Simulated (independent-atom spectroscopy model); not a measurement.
# Data sheet for LaNiC₂ from an independent-atom model

Density 6.63 g/cm³ (from a DFT-relaxed cell); formula mass 222 g/mol; mass fractions La 62.7 %, Ni 26.5 %, C 10.8 %.

**Electron mean free paths.** Computed with TPP-2M (inelastic) and free-atom Dirac partial waves (elastic, transport); the effective attenuation length for overlayers is L = λ(1 − 0.738 ω) with albedo ω = λ/(λ + λ_tr). The TPP-2M gap parameter is set to 0, which shortens the paths if the solid is an insulator. Both formulas are extrapolated above 2 keV.

TPP-2M valence count per formula unit: 27; free-electron plasmon energy 25.9 eV.

```
energy (eV)  inelastic λ (nm)  elastic (nm)  transport (nm)  albedo  attenuation length (nm)
        300             0.774         0.422            1.56   0.332                    0.584
        418             0.954         0.502            2.11   0.312                    0.735
        500              1.08         0.551            2.47   0.303                    0.835
        700              1.36         0.664            3.53   0.279                     1.08
       1190              2.02         0.904            6.63   0.234                     1.67
       1400              2.29         0.995            8.13   0.220                     1.92
       5000              6.37          2.20            47.3   0.119                     5.81
       8000              9.44          3.02            96.2   0.089                     8.81
```

**X-ray fluorescence.** Simulated primary fluorescence of a thick homogeneous sample (Sherman equation, xraylib cascade cross sections); no secondary enhancement or detector response. Only a fixed set of main lines is modelled (Kα, Kβ; from Sc Lℓ, Lη, Lα, Lβ1-4,6,15, Lγ1-3; from Gd Mα and Mβ, which are rough), and Siegbahn partners within 80 eV are merged at their weighted mean. Lines under 1 keV or 0.3 % are left out.

Conditions: 15 keV photons, incidence 90°, take-off 30° from the surface.

```csv
energy (keV),assignment,relative intensity,depth (μm)
4.121,La Lℓ,0.81,2.0
4.529,La Lη,0.41,2.5
4.649,"La Lα1,2",27.6,2.6
5.042,La Lβ1,19.2,3.2
5.062,La Lβ4,3.8,3.2
5.143,La Lβ3,6.1,3.3
5.212,La Lβ6,0.32,3.4
5.384,"La Lβ2,15",6.3,3.7
5.792,La Lγ1,2.0,2.0
6.069,"La Lγ2,3",1.2,1.7
7.472,"Ni Kα1,2",100.0,2.4
8.265,"Ni Kβ1,3",17.1,3.1
```

The depth is the 1/e sampling depth of each line in this geometry.

**Electron-excited X-ray lines.** Line intensities are computed for a thin foil, without absorption or detector efficiency. Only a fixed set of main lines is modelled (Kα, Kβ; from Sc Lℓ, Lη, Lα, Lβ1-4,6,15, Lγ1-3; from Gd Mα and Mβ, which are rough), and Siegbahn partners within 80 eV are merged at their weighted mean. Lines under 0.5 % are left out.

Conditions: 100 keV beam, spectrum up to 40 keV.

| energy (keV) | assignment | relative intensity |
| --- | --- | --- |
| 0.277 | C Kα1,2 | 87.5 |
| 0.743 | Ni Lℓ | 7.4 |
| 0.760 | Ni Lη | 1.9 |
| 0.851 | Ni Lα1,2 | 100.0 |
| 0.868 | Ni Lβ1 | 27.5 |
| 0.940 | Ni Lβ3,4 | 5.3 |
| 4.121 | La Lℓ | 3.6 |
| 4.529 | La Lη | 1.1 |
| 4.649 | La Lα1,2 | 93.1 |
| 5.042 | La Lβ1 | 41.0 |
| 5.062 | La Lβ4 | 6.3 |
| 5.143 | La Lβ3 | 9.6 |
| 5.212 | La Lβ6 | 0.82 |
| 5.384 | La Lβ2,15 | 15.2 |
| 5.792 | La Lγ1 | 6.8 |
| 6.069 | La Lγ2,3 | 3.7 |
| 7.472 | Ni Kα1,2 | 93.6 |
| 8.265 | Ni Kβ1,3 | 12.7 |
| 33.034 | La Kα2 | 3.9 |
| 33.442 | La Kα1 | 7.2 |
| 37.720 | La Kβ3 | 0.73 |
| 37.801 | La Kβ1 | 1.4 |
